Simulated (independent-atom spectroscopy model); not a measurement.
## Angle-resolved photoemission from 3.4 nm WSe₂ on Si

Simulated: angle-resolved photoelectron peak ratio of a uniform film on a substrate, with effective attenuation lengths from TPP-2M inelastic mean free paths (nominal band gaps) corrected for elastic scattering by the single-scattering albedo, Dirac-Hartree-Slater cross sections, magic-angle geometry in the dipole approximation. Angles are from the surface normal. Film WSe₂ (9.03 g/cm³) on Si (2.33 g/cm³), photon energy 1253.6 eV, peaks W 4d5/2 (film) and Si 2s (substrate).

Attenuation lengths: 1.45 nm for the film peak in the film, 1.56 nm for the substrate peak in the film and 2.33 nm in the substrate.

The ratio is R = R∞·[1 − exp(−d/(L_f cos θ))]/exp(−d/(L_s cos θ)), with L_f and L_s the first two lengths and R∞ = 1.852 the ratio of the bulk signals, which holds the third.

```tsv
emission angle (°)	film/substrate ratio
0	14.7
10	15.3
20	17.2
30	21.3
40	30.2
45	38.7
50	53.2
55	80.9
```
